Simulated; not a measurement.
BH₃NF₃: Quadrupolar parameters

The cell is a Materials Project structure (computed, not necessarily an observed phase), its atoms then relaxed with PBE in this cell.

Space group Pbca (No. 61); a = 8.0004, b = 9.4148, c = 8.1117 Å.

```
site  Wyckoff  site symmetry       x       y       z
   B       8c              1  0.9000  0.6657  0.1599
  H9       8c              1  0.8005  0.4852  0.0212
 H17       8c              1  0.7545  0.6395  0.9349
 H25       8c              1  0.6491  0.5854  0.0993
   N       8c              1  0.7662  0.5883  0.0464
 F41       8c              1  0.0505  0.6740  0.0706
 F49       8c              1  0.8398  0.8012  0.1995
 F57       8c              1  0.9237  0.5839  0.3032
```

One atom of each set is listed.

The numbers come from a DFT calculation (r2SCAN, plane waves and PAW, scalar-relativistic, 500 eV cutoff, Γ-centred 3×3×3 k-points, Fermi–Dirac smearing 0.02 eV).

C_Q = eQV_zz/h, which is 24.18 MHz for Q = 1 b and V_zz = 10²¹ V/m²; η = (V_xx − V_yy)/V_zz. ν_Q = 3|C_Q|/[2I(2I − 1)].

10B: I = 3, Q = 84.59 mb; ²H: I = 1, Q = 2.858 mb; 14N: I = 1, Q = 20.44 mb. Quadrupole moments are those of Pyykkö's year-2017 table.

Problem. What field gradients does the calculation give at each kind of site?

Solution. 

```json
{"site": "B", "atoms": "8", "first shell": "3 F at 1.40–1.41 Å, 1 N at 1.59 Å", "C_Q (MHz)": "-0.342", "η": "0.69", "ν_Q (MHz)": "0.034"}
{"site": "H9", "atoms": "8", "first shell": "1 N at 1.03 Å; also 1 F at 2.05 Å", "C_Q (MHz)": "0.212", "η": "0.02", "ν_Q (MHz)": "0.317"}
{"site": "H17", "atoms": "8", "first shell": "1 N at 1.03 Å; also 1 F at 2.10 Å", "C_Q (MHz)": "0.211", "η": "0.01", "ν_Q (MHz)": "0.317"}
{"site": "H25", "atoms": "8", "first shell": "1 N at 1.03 Å; also 1 F at 1.97 Å", "C_Q (MHz)": "0.206", "η": "0.02", "ν_Q (MHz)": "0.308"}
{"site": "N", "atoms": "8", "first shell": "3 H at 1.03 Å, 1 B at 1.59 Å", "C_Q (MHz)": "-1.38", "η": "0.02", "ν_Q (MHz)": "2.08"}
```

At H9, H17 and H25 V_zz points along its bond to N (within 1°) in each case. At B V_zz points along its one bond to N (within 8°).

F has no stable isotope with a ground-state quadrupole moment in the table, so these sites are left out.

The largest force is 0.4 eV/Å, so the atoms aren't at the calculated equilibrium and relaxing them would move these values. The lattice is static: at room temperature NH₃ may turn and average the couplings of its hydrogen.

The run took 6.3 min of wall time (6.3 min of CPU time) and 2.4 GiB at its peak, on 1 thread of Arm Neoverse N1 (aarch64; 8 cores open to the job, memory cap 3.0 GiB, no GPU), a shared host with a load of 0.7 a core.
